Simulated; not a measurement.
NaBr (rock salt), relaxed and computed with several functionals (plane waves, PAW). Much of their spread follows the volume that each gives.

```
functional  V (Å³/atom)  K_Hill (GPa)
----------  -----------  ------------
PBEsol            26.02          21.5
r²SCAN            26.30          22.4
LDA               24.20             ?
PBE               27.48          19.4
```

Question: Fit a straight line to ln K against ln V and predict the withheld value.

Answer: Least squares on the 3 shown rows: ln K = -2.29 × ln V + (10.560), with a scatter of 3 %. For LDA this gives 26.1. The run itself gave 26.5, within the scatter.

All cells were relaxed under the symmetry of their starts (and spin orders); stability against distortions was not tested throughout. Scalar-relativistic: spin–orbit coupling is off unless named, which matters more the heavier the elements.

Potentials: the later of the program's two PAW sets.

The program is a plane-wave DFT code.
